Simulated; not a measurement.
A generator proposed this cell of Er₂C.

```
CELL_PARAMETERS angstrom
3.28271 0.00000 0.00000
-1.64135 2.84291 0.00000
0.00000 0.00000 12.68123
ATOMIC_POSITIONS crystal
Er 0.33333 0.66667 0.87411
Er 0.66667 0.33333 0.12589
Er 0.66667 0.33333 0.37411
Er 0.33333 0.66667 0.62589
C 0.33333 0.66667 0.25000
C 0.66667 0.33333 0.75000
```

All numbers below come from DFT PBE, scalar-relativistic, plane waves, PAW, and for the lanthanide a 4f-in-core norm-conserving potential. Plane waves to 770 eV, a k mesh through Γ of 6×6×2 on the computed 6-atom cell and Gaussian smearing (0.10 eV); no spin polarisation.

Formation energies are uncorrected and refer to the elements' standard structures at the same level.

Question: How far from equilibrium is it?

Answer: The pressure is 4.7 GPa (the mean over three directions, positive in compression), the largest force is 2.21 eV/Å, and the energy is +0.24 eV/atom against the elements. The shortest distance is 2.46 Å.

Question: Is it a good guess?

Answer: A rough one: relaxing gains about 0.26 eV/atom (the start's value is from the coarse mesh, so the gain is rough) in 11 ionic steps and ends at −0.02 eV/atom on the finer mesh. The symmetry stays P6_3/mmc (No. 194). The end has the anti-2H molybdenite type. The volume per atom grows by 8.4 %, from 19.7 to 21.4 Å³. The shortest distance goes from 2.46 Å (Er–C) to 2.47 Å (Er–C). The ratio c/a of the conventional cell changes by a factor of 0.89. Conventional cell: a = 3.509 Å, c = 12.026 Å. Er has 3 C at 2.47 Å, 1 Er at 2.82 Å, 6 Er at 3.51 Å and 3 Er at 3.78 Å; C is surrounded by 6 Er at 2.47 Å.

The last run used a 12×12×4 mesh (in the run's order of axes) for its 6-atom cell and Gaussian smearing of 0.10 eV. For metals, differences of a few meV/atom aren't resolved. The reference form of C is held partly by dispersion forces, which this level lacks. The relaxation can't lower the symmetry of the start, and the grade says only how near the guess is to its own end. A structure relaxed within its symmetry needn't be a true minimum. Another cell of Er2C relaxed alike, in P-3m1, lies 283 meV/atom lower, so this cell isn't the stable form at this level.

The lanthanide is trivalent by construction, without f bands, f moments or other valences. The reference runs of the other elements, and any phases without the lanthanide, used 420 eV, which shifts energies against them by under 10 meV/atom. The lanthanide's reference is the lowest of its hcp, dhcp and fcc cells.

Wall times, where recorded: PBE single point (6 atoms), 12 s; PBE cell relaxation (3 runs, 3 to 6 atoms), 86 s to 6.6 min each. They ran on one thread of Arm Neoverse N1. Launch command: `dft run input.yaml --threads 1 --pin off --max-ram 2560MiB --backend cpu --events-out ev --progress --plain --runs-dir out`. Each time covers all that its run computed. The hosts were shared with other jobs. The program was a development build.
